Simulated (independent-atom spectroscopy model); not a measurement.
Data sheet for HoBi₂BrO₄ from an independent-atom model

Density 8.825 g/cm³ (from a cell in the Crystallography Open Database); formula mass 727 g/mol; mass fractions Ho 22.7 %, Bi 57.5 %, Br 11.0 %, O 8.8 %.

**Electron mean free paths.** Computed with TPP-2M (inelastic) and free-atom Dirac partial waves (elastic, transport); the effective attenuation length for overlayers is L = λ(1 − 0.738 ω) with albedo ω = λ/(λ + λ_tr). The TPP-2M gap parameter is set to 0, which shortens the paths if the solid is an insulator. Both formulas are extrapolated above 2 keV.

TPP-2M valence count per formula unit: 50; free-electron plasmon energy 22.4 eV.

```csv
energy (eV),inelastic λ (nm),elastic (nm),transport (nm),albedo,attenuation length (nm)
100,0.476,0.304,0.914,0.342,0.356
113,0.489,0.321,1.03,0.322,0.373
500,1.06,0.694,2.89,0.268,0.847
1010,1.75,1.03,5.04,0.257,1.41
1400,2.24,1.23,7.04,0.241,1.84
3000,4.08,1.88,17.2,0.192,3.50
5000,6.19,2.54,33.8,0.155,5.48
10000,11.0,3.87,89.7,0.110,10.1
```

**Photoelectron survey.** Simulated survey. Each area is atoms × Dirac-Hartree-Slater cross section × dipole angular factor (unpolarised light) × TPP-2M mean free path, with flat transmission and tabulated elemental binding energies, so there are no chemical shifts. The TPP-2M gap parameter is set to 0, which shortens the paths if the solid is an insulator. Listed are full shells bound by more than 14 eV, with kinetic energy above 150 eV and area above 1 % of the strongest (a doublet is listed only if both partners pass the cuts on binding and kinetic energy, and then whole if its stronger partner passes 1 %); Auger lines and the 2s levels of N, O and F are left out, and shallow levels are bands in real solids.

Conditions: photon energy 1486.7 eV, 60° between source and analyser.

```tsv
binding energy (eV)	assignment	relative intensity
23.8	Bi 5d5/2	14.0
24.1	Ho 5p3/2	2.3
26.9	Bi 5d3/2	9.8
30.8	Ho 5p1/2	1.1
49.3	Ho 5s	1.2
69.0	Br 3d5/2	6.4
70.0	Br 3d3/2	4.4
92.6	Bi 5p3/2	11.0
119.0	Bi 5p1/2	4.2
157.0	Bi 4f7/2	100.0
159.3	Bi 5s	4.3
160.0	Ho 4d	44.2
162.3	Bi 4f5/2	78.3
182.0	Br 3p3/2	12.3
189.0	Br 3p1/2	6.3
257.0	Br 3s	5.6
308.2	Ho 4p3/2	14.8
343.5	Ho 4p1/2	6.5
432.4	Ho 4s	5.3
440.1	Bi 4d5/2	82.5
464.0	Bi 4d3/2	54.6
532.0	O 1s	34.9
678.8	Bi 4p3/2	33.5
805.2	Bi 4p1/2	9.5
939.0	Bi 4s	8.0
```

**Electron-excited X-ray lines.** Calculated thin-foil intensities (RBEB ionisation, xraylib yields and rates) for an ideal detector. Only a fixed set of main lines is modelled (Kα, Kβ; from Sc Lℓ, Lη, Lα, Lβ1-4,6,15, Lγ1-3; from Gd Mα and Mβ, which are rough), and Siegbahn partners within 80 eV are merged at their weighted mean. Lines under 0.5 % are left out.

Conditions: 100 keV beam, spectrum up to 20 keV.

| energy (keV) | assignment | relative intensity |
| --- | --- | --- |
| 0.525 | O Kα1,2 | 66.2 |
| 1.293 | Br Lℓ | 1.4 |
| 1.339 | Br Lη | 0.53 |
| 1.348 | Ho Mα1,2 | 34.3 |
| 1.388 | Ho Mβ | 12.1 |
| 1.481 | Br Lα1,2 | 32.3 |
| 1.526 | Br Lβ1 | 13.9 |
| 1.598 | Br Lβ3,4 | 1.9 |
| 2.422 | Bi Mα1,2 | 100.0 |
| 2.525 | Bi Mβ | 50.9 |
| 5.943 | Ho Lℓ | 1.1 |
| 6.716 | Ho Lα1,2 | 26.7 |
| 7.471 | Ho Lβ4 | 2.2 |
| 7.526 | Ho Lβ1 | 11.7 |
| 7.653 | Ho Lβ3 | 3.1 |
| 7.910 | Ho Lβ2,15 | 4.5 |
| 8.757 | Ho Lγ1 | 2.1 |
| 9.072 | Ho Lγ2,3 | 1.3 |
| 9.419 | Bi Lℓ | 2.7 |
| 10.731 | Bi Lα2 | 5.2 |
| 10.839 | Bi Lα1 | 45.3 |
| 11.908 | Br Kα1,2 | 18.8 |
| 12.480 | Bi Lβ6 | 0.67 |
| 12.691 | Bi Lβ4 | 2.2 |
| 12.976 | Bi Lβ2,15 | 9.8 |
| 13.024 | Bi Lβ1 | 16.8 |
| 13.211 | Bi Lβ3 | 2.3 |
| 13.290 | Br Kβ1,3 | 2.9 |
| 15.248 | Bi Lγ1 | 3.5 |
| 15.582 | Bi Lγ2 | 0.56 |
| 15.709 | Bi Lγ3 | 0.66 |

**Photon attenuation.** Mixture-rule values, computed from tabulated elemental coefficients (Elam et al. 2002): photoabsorption, coherent and incoherent scattering.

| hν (keV) | μ/ρ (cm²/g) | half-value layer (mm) | photo (%) | coherent (%) | incoherent (%) |
| --- | --- | --- | --- | --- | --- |
| 2.85 | 1865 | 0.000421 | 99.5 | 0.5 | 0.0 |
| 10 | 152.5 | 0.00515 | 97.3 | 2.6 | 0.0 |
| 17.48 | 96.69 | 0.00812 | 97.6 | 2.3 | 0.1 |
| 30 | 23.95 | 0.0328 | 95.0 | 4.6 | 0.4 |
| 78.4 | 3.172 | 0.248 | 88.7 | 7.9 | 3.4 |
| 80 | 3.013 | 0.261 | 88.4 | 8.1 | 3.6 |
| 100 | 4.181 | 0.188 | 93.5 | 4.0 | 2.6 |
| 511 | 0.1354 | 5.80 | 42.0 | 6.3 | 51.7 |
| 595 | 0.1121 | 7.01 | 35.6 | 5.7 | 58.7 |
| 661.7 | 0.09951 | 7.89 | 31.6 | 5.2 | 63.2 |
